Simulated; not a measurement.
## Relaxing a structure of ZrC

The start is a generated cell, ZrC placed in the AFLOW prototype AB_tI8_141_a_b ("40", as in NbP). The cell and all atomic positions are relaxed at zero pressure with PBE (plane waves to 420 eV, PAW, scalar-relativistic). First-step values are on the input's coarse k-mesh.

Input (later rounds restart from its end on a renewed k-mesh):
Input:
```yaml
crystal:
  lattice:
    - [-1.5636466, 1.5636466, 5.3516685]
    - [1.5636466, -1.5636466, 5.3516685]
    - [1.5636466, 1.5636466, -5.3516685]
  atoms:
    - { symbol: Zr, position: [0.75, 0.25, 0.5] }
    - { symbol: Zr, position: [0, 0, 0] }
    - { symbol: C, position: [0.5, 0.5, 0] }
    - { symbol: C, position: [0.25, 0.75, 0.5] }
basis: { ecutwfc: 420, ecutrho_ratio: 4, xc_grid: 2, fft_grid_basis: typed }
kpoints: { mp_grid: { grid: [10, 10, 10] } }
hamiltonian:
  xc: pbe
  dispersion: none
  pseudopotentials: { kind: paw }
scf: { occupations: { method: fermi_dirac, width: 0.05 } }
relax: { f_tol: 0.01, max_steps: 100, cell: { stress_tol: 0.02 } }
output: { forces: true, stress: true }
```

```yaml
outcome: The space group stays I4₁/amd (No. 141) (the run could not lower it); the end is AFLOW prototype AB_tI8_141_a_b ("40", as in NbP), with 4 atoms in the primitive cell
energy_released: 0.11 eV/atom
Shortest distances (start → end): "The closest pairs of elements (up to four, under 3.6 Å), start → end: C–Zr 2.21 → 2.29 Å; Zr–Zr 3.10 → 3.23 Å; C–C 3.10 → 3.23 Å"
band_gap_at_the_end: zero (metallic)
optimiser_moves: 8
```

Final values are on a 20×20×20 k-mesh of the relaxed cell. No spin polarisation in the result.

The run could not lower the symmetry of its start; a shaken copy of this end point relaxes with PBE to Fm-3m (No. 225), 0.98 eV/atom lower.

The relaxed structure here is a generated cell of ZrC: the first start was made by placing the elements on the sites of a structure type, and the end was not matched to a known phase here, so it may be hypothetical. Known forms of ZrC include space group No. 225.
